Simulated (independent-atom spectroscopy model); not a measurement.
# La₂PbSe₄: ion backscattering

Material: La₂PbSe₄, density 6.933 g/cm³ (from a DFT-relaxed cell). Calculated for a thin film: kinematic factor at the mean atomic weight, Rutherford cross section in the laboratory frame with L'Ecuyer screening, area = atoms × cross section. Energy loss, isotope splitting and nuclear resonances are left out, resolution is ideal, and atoms about as light as the ion give no peak.

Conditions: 2 MeV ⁴He ions, scattering angle 165°.

| energy (keV) | assignment | relative intensity | kinematic factor | cross section (b/sr) |
| --- | --- | --- | --- | --- |
| 1638 | Se | 69.3 | 0.8192 | 1.53 |
| 1786 | La | 97.2 | 0.8929 | 4.30 |
| 1854 | Pb | 100.0 | 0.9269 | 8.85 |

Task: How do the shares of the listed intensity compare with the atomic fractions?

Result: Pb: 37.5 % of the intensity, 14.3 % of the atoms; La: 36.5 % of the intensity, 28.6 % of the atoms; Se: 26.0 % of the intensity, 57.1 % of the atoms. The Rutherford cross section grows roughly as Z².
